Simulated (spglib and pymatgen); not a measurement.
Space group P4/mmm (No. 123); a = b = 3.405 Å, c = 4.867 Å, α = β = γ = 90.00°

```json
[
 {"atom": "Na", "site": "1d", "symmetry": "4/mmm", "x": "0.5000", "y": "0.5000", "z": "0.5000"},
 {"atom": "Bi", "site": "1a", "symmetry": "4/mmm", "x": "0.0000", "y": "0.0000", "z": "0.0000"}
]
```

**Question.** List the strongest reflections for Cu Kα radiation (λ = 1.54184 Å).

**Answer.** Simulated powder pattern, Cu Kα, λ = 1.54184 Å (kinematic, ideal powder, no thermal factors, no anomalous dispersion; the 30 strongest lines at most, above 1 %, up to 2θ = 90°):

```csv
2θ (°),d (Å),I/Imax (%),hkl
18.23,4.867,59,(001)
26.17,3.405,51,(100)
32.08,2.790,100,(101)
36.94,2.434,17,(002)
37.35,2.408,33,(110)
41.86,2.158,31,(111)
45.83,1.980,24,(102)
53.54,1.712,24,(112)
53.85,1.703,12,(200)
56.74,1.622,3.3,(003)
57.33,1.607,13,(201)
60.83,1.523,11,(210)
63.52,1.465,15,(103)
64.07,1.453,28,(211)
67.09,1.395,12,(202)
69.92,1.345,7.3,(113)
73.34,1.291,13,(212)
78.63,1.217,2.0,(004)
79.63,1.204,3.9,(220)
82.05,1.175,4.9,(203)
82.54,1.169,4.9,(221)
84.57,1.146,4.6,(104)
85.56,1.135,2.3,(300)
87.94,1.110,12,(213)
88.44,1.105,6.2,(301)
```

Coordinates from mp-22924 of the Materials Project (computed, not measured). Analysis: spglib and pymatgen, 0.01 Å.
